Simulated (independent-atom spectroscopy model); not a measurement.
**Photoelectron survey of Ni**

Material: Ni, density 8.9 g/cm³ (nominal value). Peak areas are calculated for a homogeneous solid (computed cross sections, dipole angular factors, TPP-2M paths, tabulated binding energies of the elements, no chemical shifts). The TPP-2M gap parameter is set to 0, which shortens the paths if the solid is an insulator. At this photon energy non-dipole terms are ignored and TPP-2M is extrapolated. Listed are full shells bound by more than 14 eV, with kinetic energy above 150 eV and area above 1 % of the strongest (a doublet is listed only if both partners pass the cuts on binding and kinetic energy, and then whole if its stronger partner passes 1 %); Auger lines and the 2s levels of N, O and F are left out, and shallow levels are bands in real solids.

Input settings:

```yaml
task: "xps"
elements: ["Ni"]
counts: [1]
density: 8.9   # g/cm^3
photon_energy: 5414.7   # eV
source_analyser_angle: 45   # deg
valence_electrons: 10
tpp_gap_parameter: 0.0   # eV
```

Conditions: photon energy 5414.7 eV, 45° between source and analyser.

```tsv
binding energy (eV)	assignment	relative intensity
66.2	Ni 3p3/2	12.8
68.0	Ni 3p1/2	6.9
110.8	Ni 3s	17.0
852.7	Ni 2p3/2	89.4
870.0	Ni 2p1/2	47.8
1008.6	Ni 2s	100.0
```
